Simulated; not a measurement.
Given:

AlCo2Si2:
```
CELL_PARAMETERS angstrom
      3.89245     0.00000     0.00000
     -1.94622     3.37096     0.00000
      0.00000     0.00000     4.58292
ATOMIC_POSITIONS crystal
  Al 0.00000 0.00000 0.00000
  Co 0.66667 0.33333 0.16181
  Co 0.33333 0.66667 0.83819
  Si 0.33333 0.66667 0.34816
  Si 0.66667 0.33333 0.65184
```

This is the r²SCAN-relaxed structure.

### Question
All from DFT-r²SCAN with PAW potentials, unless another level is named. Give the electronic character.

### Answer
metallic (no gap).

### Question
And the density of states at the Fermi level?

### Answer
0.28 states/eV per atom (mean over ±0.08 eV).

### Question
Predict the formation energy from the elements (no fitted shifts).

### Answer
-0.45 eV/atom.

Space group P-3m1. The workflow started from a Materials Project entry (that database holds measured and hypothetical structures alike); the Crystallography Open Database copy checked does not list it. Its standing as an ambient phase is unchecked. The r²SCAN relaxation kept the symmetry of its start; whether a distortion lowers the energy is not shown. No spin polarisation was allowed. The references are the lowest solids computed at this level, not always the standard phases.

Potentials: the earlier of the program's two PAW sets.
